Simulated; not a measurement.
With r²SCAN in a plane-wave PAW code, CsCl in the rock salt structure (Fm-3m) relaxes to a = 7.006 Å. Cs has 6 nearest neighbours from 3.50 Å (octahedral); Cl has 6 nearest neighbours from 3.50 Å (octahedral). Against the elements it lies at -2190 meV/atom, with no fitted shifts.

The Kohn–Sham gap is 5.48 eV (smallest direct gap 5.51 eV). The valence maximum lies at X and the conduction minimum at Γ. The screened hybrid HSE06 puts the gap at 6.17 eV. Gap from r²SCAN with spin–orbit coupling: 5.41 eV. Electrons at the band edge weigh 0.42 mₑ (isotropic).

The bulk modulus is 14.3 GPa. Bader charges are Cs +0.86, Cl -0.86 e.

The workflow started from a Materials Project entry (that database holds measured and hypothetical structures alike); the Crystallography Open Database files this formula in space group No. 225, but the cells were not matched. It is not the phase usual at ambient conditions (space group No. 221). The r²SCAN relaxation kept the symmetry of its start; whether a distortion lowers the energy is not shown. The references are the lowest solids computed at this level, not always the standard phases (solids in place of the gases). Scalar-relativistic: spin–orbit coupling is off unless named, which matters more the heavier the elements.

Potentials: the earlier of the program's two PAW sets. The files were generated under PBE; for other functionals the program regenerates the frozen cores, and for LDA and PBEsol the local potential too.
